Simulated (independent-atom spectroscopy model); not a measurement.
X-ray reflectivity of PbS / InSb / Sc / SnO₂ / MgO

Model calculation of the specular X-ray reflectivity by Parratt recursion with Névot-Croce roughness and Henke factors; no beam divergence or background; θ is the grazing angle of incidence, not 2θ. Photon energy 10000 eV; layers from the top.

```
layer  density (g/cm³)  thickness (nm)  roughness of its top (nm)
  PbS             6.77            1.82                        0.6
 InSb             5.43            3.23                       0.44
   Sc             2.77              17                       0.83
 SnO₂             6.34            18.5                        0.3
  MgO             3.58       substrate                       0.67
```

(θ (°), log₁₀ R): (0.070, -0.02), (0.090, -0.03), (0.110, -0.03), (0.130, -0.04), (0.150, -0.06), (0.170, -0.07), (0.190, -0.11), (0.210, -0.28), (0.230, -0.90), (0.250, -0.19), (0.270, -0.27), (0.290, -0.83), (0.310, -1.65), (0.330, -1.14), (0.350, -1.22), (0.370, -1.02), (0.390, -1.03), (0.410, -1.40), (0.430, -2.20), (0.450, -2.10), (0.470, -1.99), (0.490, -2.09), (0.510, -1.92), (0.530, -1.78), (0.550, -1.91), (0.570, -2.41), (0.590, -3.63), (0.610, -3.01), (0.630, -2.82), (0.650, -2.87), (0.670, -2.70), (0.690, -2.58), (0.710, -2.73), (0.730, -3.35), (0.750, -4.49), (0.770, -3.28), (0.790, -3.08), (0.810, -3.14), (0.830, -3.13), (0.850, -3.09), (0.870, -3.24), (0.890, -3.87), (0.910, -4.63), (0.930, -3.49), (0.950, -3.22), (0.970, -3.24), (0.990, -3.38), (1.010, -3.46), (1.030, -3.57), (1.050, -3.94), (1.070, -5.13), (1.090, -4.12), (1.110, -3.64), (1.130, -3.54), (1.150, -3.65), (1.170, -3.87), (1.190, -4.08), (1.210, -4.37), (1.230, -5.23), (1.250, -5.06)

The reflectivity stays below one half from 0.29° on. Away from its ends the grid shows 12 minima deeper than 0.02 in log₁₀ R, and log₁₀ R is -5.1 at 1.25°.
